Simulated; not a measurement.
Q: AlRu (CsCl type, space group No. 221) is relaxed with the unnamed program at the r²SCAN level (PAW). What lattice parameters of the conventional cell result?

A: a = 2.982 Å.

Space group Pm-3m (CsCl type). Symmetry was held in the r²SCAN relaxation. No spin polarisation was allowed.

Potentials: the earlier of the program's two PAW sets.
